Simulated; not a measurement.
Q: AlNi$_{3}$B (anti-perovskite, Pm-3m) is relaxed with plane-wave PAW r²SCAN. What lattice parameters of the conventional cell result?

A: a = 3.771 Å.

Q: Is it a metal or does it have a gap at this level?

A: No gap at this level.

The start of the workflow was typed in or built on a structure type; neither database checked (COD, Materials Project) lists it. Its standing as an ambient phase is unchecked. Symmetry was held in the r²SCAN relaxation; whether a distortion lowers the energy is not shown. The workflow began spin-polarised and lost its moments.

Potentials: the earlier of the program's two PAW sets. The files were generated under PBE; for other functionals the program regenerates the frozen cores, and for LDA and PBEsol the local potential too.
